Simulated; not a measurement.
**Sr₄Nb₃PO₁₄ — 87Sr NMR of the central transition**

Cell: a computed structure from the Materials Project (it need not be an observed phase), taken as it stands.

```
CELL_PARAMETERS angstrom
4.06982 0.00000 0.00000
-0.01816 5.78804 0.00000
-1.95943 -0.87092 13.14988
ATOMIC_POSITIONS crystal
Sr 0.29448 0.06919 0.61310
Sr 0.72293 0.55815 0.43116
Sr 0.44377 0.43668 0.87929
Sr 0.55432 0.95764 0.10738
Nb 0.16844 0.01835 0.33066
Nb 0.05475 0.45954 0.11164
Nb 0.94763 0.93161 0.88101
P 0.73826 0.56170 0.66861
O 0.45462 0.89780 0.89525
O 0.54872 0.43482 0.09268
O 0.91478 0.61019 0.78567
O 0.09342 0.17124 0.18573
O 0.78003 0.77857 0.60914
O 0.20950 0.29408 0.40964
O 0.21794 0.81503 0.43632
O 0.81819 0.34861 0.59889
O 0.99700 0.19004 0.98091
O 0.00418 0.67865 0.99972
O 0.89066 0.10932 0.77208
O 0.10751 0.69439 0.21460
O 0.38364 0.51648 0.68840
O 0.65520 0.98821 0.30807
```

Atoms are numbered from 1 in the order listed; like atoms form one site, named after its first atom.

All values are calculated (DFT, r2SCAN, plane waves and PAW, scalar-relativistic, 500 eV cutoff, Γ-centred 5×4×2 k-points, Fermi–Dirac smearing 0.02 eV), not measured.

87Sr has I = 9/2 and Q = 305.0 mb (Pyykkö 2018); at 21.1 T its Larmor frequency is ν₀ = 39.1 MHz. Only the quadrupole interaction is simulated: positions count from each site's isotropic chemical shift, and shift anisotropy, dipolar and J coupling are left out.

(1) What does the 87Sr spectrum (static powder) show for each site?

## Answers

(1) 

```json
{"site": "Sr1", "first shell": "9 O at 2.52–3.06 Å; also 1 O at 3.42 Å", "C_Q (MHz)": "71.8", "η": "0.58", "P_Q (MHz)": "75.8", "δ_QIS (ppm)": "-5229", "breadth (kHz)": "1459"}
{"site": "Sr2", "first shell": "6 O at 2.49–2.60 Å", "C_Q (MHz)": "56.9", "η": "0.90", "P_Q (MHz)": "64.0", "δ_QIS (ppm)": "-3729", "breadth (kHz)": "1089"}
{"site": "Sr3", "first shell": "12 O at 2.57–3.14 Å", "C_Q (MHz)": "38.9", "η": "0.94", "P_Q (MHz)": "44.2", "δ_QIS (ppm)": "-1781", "breadth (kHz)": "521"}
{"site": "Sr4", "first shell": "12 O at 2.56–3.02 Å", "C_Q (MHz)": "32.3", "η": "0.37", "P_Q (MHz)": "33.0", "δ_QIS (ppm)": "-993", "breadth (kHz)": "257"}
```

δ_QIS = −(ν_Q²/30ν₀²)[I(I+1) − 3/4](1 + η²/3) × 10⁶ ppm with ν_Q = 3|C_Q|/[2I(2I−1)]; it falls as 1/B₀² in ppm, and the breadth as 1/B₀ in kHz.

At this cell the r2SCAN pressure is -6 GPa, so with r2SCAN the cell would shrink if it were relaxed. The entry's cell may itself be off. The largest force is 1.3 eV/Å, so the atoms aren't at the calculated equilibrium and relaxing them would move these values. Without spin–orbit coupling (the program notes it for Sr) the gradients can shift by some per cent, and by up to a factor of two, as the program warns.

Hardware: 2 threads of Intel Xeon Processor @ 2.50GHz (Skylake/Cascade Lake) (x86_64; 62 cores open to the job, memory cap 5.0 GiB, no GPU), a shared host with a load of 0.9 a core. Wall time 3.5 min, CPU time 6.7 min, peak memory 1.5 GiB.
